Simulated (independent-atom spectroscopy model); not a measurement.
Model calculation of the refractive index n = 1 − δ + i β from Henke atomic scattering factors, independent atoms; the tables cover 30 eV to 30 keV.

The intended calculation: Na₂AlZnF₇, density 3.255 g/cm³, photon energy 17479.3 eV.

Problem. This was typed. What does the program do?

```yaml
formula: Na7AlZnF2
density: 3.255   # g/cm3
photon_energy: 17479.3   # eV
```

Solution. It runs and returns δ = 2.105e-06, β = 2.589e-08. The atom counts were typed in reverse order, Na₇AlZnF₂ for Na₂AlZnF₇. The sound input gives δ = 2.096e-06 and β = 2.663e-08.
